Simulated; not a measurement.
ZnO:
```
ZnO
1.0
    0.00000     2.13370     2.13370
    2.13370     0.00000     2.13370
    2.13370     2.13370     0.00000
Zn O
1 1
Cartesian
  2.13370   2.13370   2.13370
  0.00000   0.00000   0.00000
```

x, y and z are the axes in which the lattice vectors are written.

**Question.** Give the high-frequency dielectric tensor and the Born effective charge tensors of the independent atoms from DFPT, r²SCAN (plane waves, PAW).

**Answer.** 
ε∞:
```
4.77  0.00  0.00
0.00  4.77  0.00
0.00  0.00  4.77
```
Z* of atom 1 (Zn), rows: field, columns: displacement, in e:
```
2.40  0.00  0.00
0.00  2.40  0.00
0.00  0.00  2.40
```
Z* of atom 2 (O), rows: field, columns: displacement, in e:
```
-2.40   0.00   0.00
 0.00  -2.40   0.00
 0.00   0.00  -2.40
```

Static charges for comparison (Bader): Zn1 +1.34, O2 -1.34 e. Born charges measure polarisation by displacement and can exceed these by far.

Space group Fm-3m (rock salt). This is a known high-pressure phase of the composition, computed here at zero pressure and temperature. Symmetry was held in the r²SCAN relaxation; whether a distortion lowers the energy is not shown.

Potentials: the later of the program's two PAW sets.
